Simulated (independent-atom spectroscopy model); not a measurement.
**GdNi₁₂B₆: ion backscattering**

Material: GdNi₁₂B₆, density 7.958 g/cm³ (from a DFT-relaxed cell). Simulated ion backscattering from a thin film (Rutherford cross sections with L'Ecuyer screening, mean atomic weights, no energy loss or resonances); ideal resolution, and atoms about as light as the ion give no peak.

Input settings:

```yaml
task: "rbs"
elements: ["Gd", "Ni", "B"]
counts: [1, 12, 6]
density: 7.958   # g/cm^3
ion: "He"
ion_energy: 2.3   # MeV
scattering_angle: 170   # deg
```

Conditions: 2.3 MeV ⁴He ions, scattering angle 170°.

```tsv
energy (keV)	assignment	relative intensity	kinematic factor	cross section (b/sr)
491	B	1.2	0.2136	0.0186
1754	Ni	100.0	0.7625	0.770
2079	Gd	43.6	0.9039	4.02
```
